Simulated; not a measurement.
Ir (fcc (Cu type)), relaxed and computed with several functionals (plane waves, PAW). Much of their spread follows the volume that each gives.

```
functional  V (Å³/atom)  B₀ by P(V) fit (GPa)
----------  -----------  --------------------
r²SCAN            14.20                   377
PBEsol            14.05                   386
r²SCAN+D4         14.10                   386
LDA               13.84                   405
PBE+D3(BJ)        14.16                   373
PBE               14.50                     ?
```

Q: Fit a straight line to ln B₀ against ln V and predict the withheld value.

A: Least squares on the 5 shown rows: ln B₀ = -3.04 × ln V + (13.992), with a scatter of 1 %. For PBE this gives 352. The run itself gave 347, close to the line but slightly outside the scatter; PBE's volume lies beyond the range of the fitted rows.

All cells were relaxed under the symmetry of their starts (and spin orders); stability against distortions was not tested throughout. Rows with no word on spin ran without spin polarisation. Scalar-relativistic: spin–orbit coupling is off unless named, which matters more the heavier the elements.

Potentials: the later of the program's two PAW sets.

The program is a plane-wave DFT code.
